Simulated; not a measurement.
LaN (rock salt), relaxed and computed with several functionals (plane waves, PAW).

```csv
functional,a (Å),gap (eV),ΔH_f (eV/atom),B₀ by P(V) fit (GPa)
r²SCAN,5.305,0.20,-1.51,130
PBEsol,5.252,none,-1.36,129
PBE,5.311,none,-1.26,121
```

Built on a structure type that need not be the filed one of that space group: LaN, rock salt. Standing as an ambient phase not checked: LaN, rock salt. Unstable at this level: LaN, rock salt with PBEsol. All cells were relaxed under the symmetry of their starts (and spin orders); stability against distortions was not tested throughout. Spin–orbit coupling is left out wherever it is not named.

Potentials: the earlier of the program's two PAW sets. The files were generated under PBE; for other functionals the program regenerates the frozen cores, and for LDA and PBEsol the local potential too.

The program is a plane-wave DFT code.

Formation energies count from the lowest solids of the elements computed at the same level, not from gases.
